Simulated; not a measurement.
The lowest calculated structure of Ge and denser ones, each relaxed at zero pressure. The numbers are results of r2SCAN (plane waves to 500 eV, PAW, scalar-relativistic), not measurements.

| structure | E − E(first row) (eV/atom) | V (Å³/atom) |
|---|---|---|
| Fd-3m, cF8, diamond type | 0 | 22.82 |
| Ia-3, cI16, AFLOW prototype A_cI16_206_c (as in Si) | 0.17 | 21.11 |
| Im-3m, cI2, bcc (W type) | 0.58 | 18.62 |
| C2/m, mS8 | 0.38 | 19.95 |
| I4₁/amd, tI4, AFLOW prototype A_tI4_141_a (A5, as in Sn) | 0.37 | 18.66 |
| P6/mmm, hP3 | 0.56 | 18.76 |
| Pm-3m, cP1, AFLOW prototype A_cP1_221_a (A_h) | 0.36 | 19.23 |

Estimate from H = E + PV, with the volumes held at these values, the pressure at which each denser structure becomes favourable. Which of these comes first?

The enthalpies cross at P = ΔE / (−ΔV); 1 eV/Å³ is 160.2 GPa.
- I4₁/amd, tI4, AFLOW prototype A_tI4_141_a (A5, as in Sn): 0.37 / (22.82 − 18.66) × 160.2 ≈ 14 GPa
- Ia-3, cI16, AFLOW prototype A_cI16_206_c (as in Si): 0.17 / (22.82 − 21.11) × 160.2 ≈ 16 GPa
- Pm-3m, cP1, AFLOW prototype A_cP1_221_a (A_h): 0.36 / (22.82 − 19.23) × 160.2 ≈ 16 GPa
- C2/m, mS8: 0.38 / (22.82 − 19.95) × 160.2 ≈ 21 GPa
- P6/mmm, hP3: 0.56 / (22.82 − 18.76) × 160.2 ≈ 22 GPa
- Im-3m, cI2, bcc (W type): 0.58 / (22.82 − 18.62) × 160.2 ≈ 22 GPa

The estimate cannot separate I4₁/amd, tI4, AFLOW prototype A_tI4_141_a (A5, as in Sn) and Ia-3, cI16, AFLOW prototype A_cI16_206_c (as in Si) and Pm-3m, cP1, AFLOW prototype A_cP1_221_a (A_h), near 14 GPa. This leaves out the compression of both phases, so the common tangent of the full E(V) curves can lie elsewhere, the more so the higher the pressure; energy differences of these cells are good to about 0.01 eV/atom.

Measured, Ge leaves this structure for the β-tin structure near 10.6 GPa (as listed in arXiv:1906.07825). The estimate for that structure is 14 GPa.

Probably no minimum, since a slightly shaken restart fell lower: P6/mmm, hP3 (by 0.20 eV/atom, to P4/mmm).  1 generated cell of layers, chains or molecules, poorly bound without dispersion, is left out. Each run could gain symmetry but not lose that of its start, so entries can be saddle points. From databases, or of a type measured for this composition: Fd-3m, cF8, diamond type; I4₁/amd, tI4, AFLOW prototype A_tI4_141_a (A5, as in Sn); the others are generated cells (placed on structure types, drawn at random, substituted or restacked) that were not matched to a known phase here. Static energies at zero pressure. No spin polarisation in the result.
